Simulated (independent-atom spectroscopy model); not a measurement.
**ErAlAu: electron-excited X-ray lines**

Material: ErAlAu, density 10.753 g/cm³ (from a DFT-relaxed cell). Calculated thin-foil intensities (RBEB ionisation, xraylib yields and rates) for an ideal detector. Only a fixed set of main lines is modelled (Kα, Kβ; from Sc Lℓ, Lη, Lα, Lβ1-4,6,15, Lγ1-3; from Gd Mα and Mβ, which are rough), and Siegbahn partners within 80 eV are merged at their weighted mean. Lines under 0.5 % are left out.

Input settings:

```yaml
task: "edx"
elements: ["Er", "Al", "Au"]
counts: [1, 1, 1]
density: 10.753   # g/cm^3
beam_energy: 120.0   # keV
range_end: 20   # keV
```

Conditions: 120 keV beam, spectrum up to 20 keV.

Peaks as energy (keV) (assignment, relative intensity): 1.405 (Er Mα1,2, 77.4), 1.449 (Er Mβ, 26.5), 1.487 (Al Kα1,2, 53.5), 1.554 (Al Kβ1,3, 0.71), 2.121 (Au Mα1,2, 100.0), 2.203 (Au Mβ, 53.6), 6.151 (Er Lℓ, 2.5), 6.944 (Er Lα1,2, 58.3), 7.058 (Er Lη, 0.68), 7.745 (Er Lβ4, 4.8), 7.811 (Er Lβ1, 25.3), 7.909 (Er Lβ6, 0.59), 7.939 (Er Lβ3, 6.5), 8.189 (Er Lβ2,15, 9.9), 8.494 (Au Lℓ, 3.0), 9.088 (Er Lγ1, 4.5), 9.412 (Er Lγ2,3, 2.8), 9.628 (Au Lα2, 6.1), 9.713 (Au Lα1, 53.5), 10.309 (Au Lη, 0.56), 11.160 (Au Lβ6, 0.73), 11.205 (Au Lβ4, 2.7), 11.443 (Au Lβ1, 20.9), 11.583 (Au Lβ2,15, 11.1), 11.610 (Au Lβ3, 3.1), 13.382 (Au Lγ1, 4.1), 13.709 (Au Lγ2, 0.68), 13.807 (Au Lγ3, 0.84).

Question: How do the shares of the listed intensity compare with the atomic fractions?

Answer: Au: 48.8 % of the intensity, 33.3 % of the atoms; Er: 41.1 % of the intensity, 33.3 % of the atoms; Al: 10.1 % of the intensity, 33.3 % of the atoms. Ionisation cross sections and fluorescence yields differ from line to line.
